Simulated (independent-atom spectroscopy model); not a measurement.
X-ray reflectivity of WSe₂ / GaAs

Calculated: specular X-ray reflectivity by Parratt recursion with Névot-Croce roughness and Henke factors; no beam divergence or background; θ is the grazing angle of incidence, not 2θ. Photon energy 8047.8 eV; layers from the top.

| layer | density (g/cm³) | thickness (nm) | roughness of its top (nm) |
| --- | --- | --- | --- |
| WSe₂ | 8.61 | 7.75 | 0.14 |
| GaAs | 5.32 | substrate | 0.65 |

(θ (°), log₁₀ R): (0.100, -0.01), (0.150, -0.02), (0.200, -0.03), (0.250, -0.05), (0.300, -0.09), (0.350, -0.33), (0.400, -0.55), (0.450, -0.81), (0.500, -1.11), (0.550, -1.46), (0.600, -1.85), (0.650, -2.23), (0.700, -2.43), (0.750, -2.44), (0.800, -2.41), (0.850, -2.41), (0.900, -2.46), (0.950, -2.55), (1.000, -2.69), (1.050, -2.87), (1.100, -3.06), (1.150, -3.25), (1.200, -3.37), (1.250, -3.41), (1.300, -3.40), (1.350, -3.38), (1.400, -3.39), (1.450, -3.42), (1.500, -3.49), (1.550, -3.59), (1.600, -3.70), (1.650, -3.81), (1.700, -3.91), (1.750, -3.98), (1.800, -4.02), (1.850, -4.03), (1.900, -4.04), (1.950, -4.06), (2.000, -4.09), (2.050, -4.14), (2.100, -4.20), (2.150, -4.27), (2.200, -4.34), (2.250, -4.40), (2.300, -4.45), (2.350, -4.48), (2.400, -4.51), (2.450, -4.54), (2.500, -4.57), (2.550, -4.60), (2.600, -4.64), (2.650, -4.68), (2.700, -4.72), (2.750, -4.77), (2.800, -4.81), (2.850, -4.85), (2.900, -4.88), (2.950, -4.91), (3.000, -4.95), (3.050, -4.98)

The reflectivity stays below one half from 0.35° on. Away from its ends the grid shows 2 minima deeper than 0.02 in log₁₀ R, and log₁₀ R is -5.0 at 3.05°.
